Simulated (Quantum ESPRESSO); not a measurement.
K2NaYF6: field gradients at the nuclei

```xyz
10
Lattice="0.0000 4.4583 4.4583 4.4583 0.0000 4.4583 4.4583 4.4583 0.0000" Properties=species:S:1:pos:R:3 pbc="T T T"
K      6.6874     6.6874     6.6874
K      2.2291     2.2291     2.2291
Na     4.4583     4.4583     4.4583
Y      0.0000     0.0000     0.0000
F      2.1792     4.4583     4.4583
F      6.7374     4.4583     4.4583
F      4.4583     2.1792     4.4583
F      4.4583     6.7374     4.4583
F      4.4583     4.4583     2.1792
F      4.4583     4.4583     6.7374
```
The cell comes from the Materials Project (a computed structure). It is K2NaYF6 in Fm-3m; whether this form has been observed was not checked. Stability against distortions was not tested. Forces on the atoms reach 0.17 eV/Å at this level. The run has no spin polarisation.

Convention: |Vzz| is the largest principal value, η_Q = (Vxx − Vyy)/Vzz, |C_Q| = |eQVzz/h|. Cores are frozen. Against all-electron runs on small test molecules, this scheme's |Vzz| missed by −6 to +4 % (−29 % in KF) on F. Static lattice: thermal averaging is not included.

Quadrupole moments taken as inputs (sizes, barn, from the tables of PySCF and pymatgen): ³⁹K 0.0585, ²³Na 0.104.

Q: What do the calculations give at each independent site (field gradients by a PBE PAW density (pw.x of a modified build of Quantum ESPRESSO, JTH datasets) with the all-electron reconstruction of Petrilli and co-workers, 30 Ha, k-mesh 5×5×5 through Γ)?

A: 
```
site                         site symmetry  Vzz (a.u.)   η_Q  ∣C_Q∣ (MHz)
---------------------------  -------------  ----------  ----  -----------
K (atoms 1, 2)                        -43m           0     –      0 (³⁹K)
Na (atom 3)                           m-3m           0     –     0 (²³Na)
Y (atom 4)                            m-3m           0     –            –
F (atoms 5, 6, 7, 8, 9, 10)            4mm       0.043  0.00            –
```
